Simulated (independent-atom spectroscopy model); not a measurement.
**Angle-resolved photoemission from 0.38 nm SrTiO₃ on GaN**

Simulated: angle-resolved photoelectron peak ratio of a uniform film on a substrate, with effective attenuation lengths from TPP-2M inelastic mean free paths (nominal band gaps) corrected for elastic scattering by the single-scattering albedo, Dirac-Hartree-Slater cross sections, magic-angle geometry in the dipole approximation. Angles are from the surface normal. Film SrTiO₃ (4.53 g/cm³) on GaN (6.15 g/cm³), photon energy 1486.7 eV, peaks O 1s (film) and Ga 2p3/2 (substrate).

Attenuation lengths: 1.67 nm for the film peak in the film, 0.781 nm for the substrate peak in the film and 0.707 nm in the substrate.

The ratio is R = R∞·[1 − exp(−d/(L_f cos θ))]/exp(−d/(L_s cos θ)), with L_f and L_s the first two lengths and R∞ = 0.3255 the ratio of the bulk signals, which holds the third.

| emission angle (°) | film/substrate ratio |
| --- | --- |
| 0 | 0.108 |
| 10 | 0.110 |
| 20 | 0.118 |
| 30 | 0.132 |
| 40 | 0.158 |
| 45 | 0.178 |
| 50 | 0.207 |
| 55 | 0.249 |
